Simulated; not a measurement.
## Trial structures of RuTe₂

RuTe₂ was placed in 8 structures, taken from a database of computed structures, borrowed from other compounds or built from prototypes, and relaxed with PBEsol and then r2SCAN+rVV10 in a plane-wave code, symmetry kept. Energies are static, from a final single point; gaps are the least over its mesh and special points. Computed values for non-magnetic cells; some structures come from databases, others from prototypes and may be hypothetical.

```json
{"start": "database cell Pnnm (6 atoms)", "ends in": "Pnnm", "volume (Å³/atom)": "22.86", "energy, r2SCAN+rVV10 (meV/atom)": "0", "gap, r2SCAN+rVV10 (eV)": "0.54", "shaken (PBEsol)": "returns (6 atoms)"}
{"start": "database cell Pa-3 (12 atoms)", "ends in": "Pa-3", "volume (Å³/atom)": "22.02", "energy, r2SCAN+rVV10 (meV/atom)": "2", "gap, r2SCAN+rVV10 (eV)": "0.31", "shaken (PBEsol)": "not tested"}
{"start": "Ag2S type (No. 36)", "ends in": "P6_3mc", "volume (Å³/atom)": "22.69", "energy, r2SCAN+rVV10 (meV/atom)": "486", "gap, r2SCAN+rVV10 (eV)": "metal", "shaken (PBEsol)": "returns (6 atoms)"}
{"start": "Na2O type (No. 166)", "ends in": "R-3m", "volume (Å³/atom)": "24.28", "energy, r2SCAN+rVV10 (meV/atom)": "361", "gap, r2SCAN+rVV10 (eV)": "metal", "shaken (PBEsol)": "returns (6 atoms)"}
{"start": "Cu2O type (No. 224)", "ends in": "Pn-3m", "volume (Å³/atom)": "30.74", "energy, r2SCAN+rVV10 (meV/atom)": "938", "gap, r2SCAN+rVV10 (eV)": "metal", "shaken (PBEsol)": "falls 930 meV"}
{"start": "Be2C type (No. 225)", "ends in": "Fm-3m", "volume (Å³/atom)": "22.77", "energy, r2SCAN+rVV10 (meV/atom)": "391", "gap, r2SCAN+rVV10 (eV)": "metal", "shaken (PBEsol)": "returns (6 atoms)"}
{"start": "Cs2Pt type (No. 194)", "ends in": "P6_3/mmc", "volume (Å³/atom)": "23.33", "energy, r2SCAN+rVV10 (meV/atom)": "994", "gap, r2SCAN+rVV10 (eV)": "metal", "shaken (PBEsol)": "falls 469 meV"}
{"start": "Si2Mo type (No. 139)", "ends in": "I4/mmm", "volume (Å³/atom)": "23.19", "energy, r2SCAN+rVV10 (meV/atom)": "533", "gap, r2SCAN+rVV10 (eV)": "metal", "shaken (PBEsol)": "not tested"}
```
Energies count from the lowest cell; the last column tells what a randomly displaced small cell does when relaxed without symmetry, which tests only the distortions that fit it.

The two lowest cells, from database cell Pnnm (6 atoms) and database cell Pa-3 (12 atoms), differ by 2 meV an atom, too little for a functional to decide. With PBEsol some shaken cells land within 15 meV an atom of the lowest symmetric one. Other structures, not tried here, could lie lower.

The falls are PBEsol's, in meV an atom on the shaken cell's own mesh; a cell that falls isn't a minimum, and its place in the table may change once it distorts.

The cells in order of energy (the first three):
- database cell Pnnm (6 atoms): Pnnm, 22.86 Å³ an atom. Te has 3 Ru at 2.63–2.65 Å and 1 Te at 2.89 Å; Ru has 6 Te at 2.63–2.65 Å.
- database cell Pa-3 (12 atoms): Pa-3, 22.02 Å³ an atom. Te is surrounded by 3 Ru at 2.66 Å and 1 Te at 2.82 Å; Ru is surrounded by 6 Te at 2.66 Å.
- Na2O type (No. 166): R-3m, 24.28 Å³ an atom. Te has 3 Ru at 2.77 Å; Te has 3 Ru at 2.57 Å; Ru has 6 Te at 2.57–2.77 Å.

The lowest symmetric cell:
```
Te Ru
1.0
     5.30982    0.00000    0.00000
     0.00000    6.42023    0.00000
     0.00000    0.00000    4.02355
Te Ru
4 2
Direct
  0.21942 0.36694 0.00000
  0.78058 0.63306 0.00000
  0.71942 0.13306 0.50000
  0.28058 0.86694 0.50000
  0.00000 0.00000 0.00000
  0.50000 0.50000 0.50000
```

Spin-orbit coupling is left out, which matters wherever the heavy atoms make up the band edges.

Wall times with 3 to 12 atoms in the input: r2SCAN+rVV10 single point (8 runs), 7.2 to 61 s each; r2SCAN+rVV10 relaxation (8 runs), 22 s to 3.7 min each; PBEsol relaxation (14 runs), 4.9 s to 7.5 min each. They ran on 2 to 4 threads of various AMD EPYC, Arm Neoverse and Intel Xeon processors. Launch command of the longest: `dft run input.yaml --threads 2 --pin off --max-ram 2211MiB --backend cpu --events-out ev --progress --plain --runs-dir out`. Each time covers all that its run computed. The hosts were shared, and the program was a development build.
